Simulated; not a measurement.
The relaxed structure here is a generated cell of Sn: the first start was made by placing the elements on the sites of a structure type, and the end was not matched to a known phase here, so it may be hypothetical. Known forms of Sn include space group No. 141, 227.

The end point of a relaxation of Sn. Space group P6/mmm (No. 191), AFLOW prototype A_hP1_191_a (A_f, as in Sn). Computed with PBEsol (plane waves to 420 eV, PAW, scalar-relativistic).

Space group P6/mmm (No. 191); a = 3.205 Å, b = 3.205 Å, c = 3.027 Å, α = 90.00°, β = 90.00°, γ = 120.00°

| atom | site | symmetry | x | y | z |
|---|---|---|---|---|---|
| Sn | 1b | 6/mmm | 0.0000 | 0.0000 | 0.5000 |

```json
{
 "volume_per_atom": "26.92 Å³",
 "density": "7.32 g/cm³",
 "band_gap": "zero (metallic)",
 "Density of states at the Fermi level": "about 0.42 states/eV/atom (0.05 eV Fermi–Dirac broadening, 17×17×15 k-mesh)",
 "shortest_distances": "Sn–Sn 3.03 Å",
 "k-mesh": "17×17×15"
}
```

No spin polarisation in the result.

The run could not lose the symmetry of its start, so the end can be a saddle point.

It was reached from a disturbed copy of a Pm-3m (No. 221) cell (AFLOW prototype A_cP1_221_a (A_h)), against which it lies -0.05 eV/atom.
